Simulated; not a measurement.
YPd$_{2}$Si$_{2}$ (space group I4/mmm)

```yaml
crystal:
  lattice:
    - [-2.07704, 2.07704, 4.98975]
    - [2.07704, -2.07704, 4.98975]
    - [2.07704, 2.07704, -4.98975]
  atoms:
    - { symbol: Y, position: [0.00000, 0.00000, 0.00000] }
    - { symbol: Si, position: [0.61681, 0.61681, 0.00000] }
    - { symbol: Si, position: [0.38319, 0.38319, 0.00000] }
    - { symbol: Pd, position: [0.75000, 0.25000, 0.50000] }
    - { symbol: Pd, position: [0.25000, 0.75000, 0.50000] }
```

The slice is a (1 0 -1) plane (indices of the conventional cell) through the point (0.383, 0.383, 0.000) (fractional), spanned by u = [101] and v = [121] in vectors of this cell: u (4.15 Å) and v (10.81 Å, at 90° to u). It covers one period; positions are fractions (u, v).

Level of theory: PBE (plane waves to 420 eV, PAW, scalar-relativistic). k mesh 16×16×16. Inside the PAW spheres the values are not all-electron values, and peaks at nuclei hang on which shells count as valence. YPd2Si2 is run without spin polarisation. YPd2Si2 was relaxed with its symmetry unable to fall.

Problem. Sketch the valence electron density on this plane as a map.

Solution. 
| v \ u | 0.00 | 0.12 | 0.25 | 0.38 | 0.50 | 0.62 | 0.75 | 0.88 |
|---|---|---|---|---|---|---|---|---|
| 0.90 | -0.5 | -0.5 | -0.4 | 0.4 | 0.9 | 0.4 | -0.4 | -0.5 |
| 0.80 | -0.8 | -0.8 | -0.7 | -0.4 | -0.2 | -0.4 | -0.7 | -0.8 |
| 0.70 | -0.9 | -0.9 | -0.7 | -0.5 | -0.5 | -0.5 | -0.7 | -0.9 |
| 0.60 | -1.1 | -1.0 | -0.7 | -0.5 | -0.4 | -0.5 | -0.7 | -1.0 |
| 0.50 | -0.6 | -0.6 | -0.5 | -0.5 | -1.3 | -0.5 | -0.5 | -0.6 |
| 0.40 | 0.9 | 0.4 | -0.4 | -0.5 | -0.5 | -0.5 | -0.4 | 0.4 |
| 0.30 | -0.2 | -0.4 | -0.7 | -0.8 | -0.8 | -0.8 | -0.7 | -0.4 |
| 0.20 | -0.5 | -0.5 | -0.7 | -0.9 | -0.9 | -0.9 | -0.7 | -0.5 |
| 0.10 | -0.4 | -0.5 | -0.7 | -1.0 | -1.1 | -1.0 | -0.7 | -0.5 |
| 0.00 | -1.3 | -0.5 | -0.5 | -0.6 | -0.6 | -0.6 | -0.5 | -0.5 |

Values: log₁₀ of the valence density in e/Å³. The scale is logarithmic, as a density can span decades between atoms and voids.
